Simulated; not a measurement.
Kick test of a cell of Ru2W

The structure comes from a generated guess, relaxed at this level; another structure or a mixture of phases may lie lower.

The calculation used an electronic-structure code, DFT PBE, scalar-relativistic, plane waves, PAW. Plane waves to 420 eV, a k mesh through Γ of 12×12×16 on the computed 3-atom cell and Gaussian smearing (0.10 eV); no spin polarisation.

The cell below (3 atoms, space group P6/mmm (No. 191)) is relaxed within its symmetry.

```cif
data_structure
_symmetry_space_group_name_H-M 'P 1'
_symmetry_Int_Tables_number 1
_cell_length_a 4.3190
_cell_length_b 4.3190
_cell_length_c 2.7413
_cell_angle_alpha 90.000
_cell_angle_beta 90.000
_cell_angle_gamma 120.000
_cell_volume 44.28
loop_
_atom_site_label
_atom_site_type_symbol
_atom_site_fract_x
_atom_site_fract_y
_atom_site_fract_z
_atom_site_occupancy
Ru1 Ru 0.33333 0.66667 0.50000 1
Ru2 Ru 0.66667 0.33333 0.50000 1
W1 W 0.00000 0.00000 0.00000 1
```

For the test a repeat of it with 6 atoms (edges 2.74, 4.32, 7.48 Å) was strained at random (σ = 1.5 % a component), the atoms were moved at random (σ = 0.15 Å), and all was relaxed again on a coarse 8×6×4 mesh (in the run’s order of axes) with 0.20 eV smearing, with no symmetry imposed.

These runs have no spin–orbit coupling, which can matter for W.

Q: What happens?

A: It returns, within 1 meV/atom of the unmoved cell on that mesh and with the same symmetry when read at 0.1 Å (Cmmm at 0.01 Å, so small strains and shifts remain). No instability shows in this cell; modes of other wave vectors, which need another repeat, aren't tested.

Wall time of the runs, where recorded: PBE single point (6 atoms), 15 s; PBE cell relaxation (2 runs, 3 to 6 atoms), 64 s to 5.9 min each. They ran on one thread of Arm Neoverse V1. Launch command: `dft run input.yaml --threads 1 --pin off --max-ram 2560MiB --backend cpu --events-out ev --progress --plain --runs-dir out`. This isn't a like-for-like benchmark. The hosts were shared with other jobs. The program was a development build.
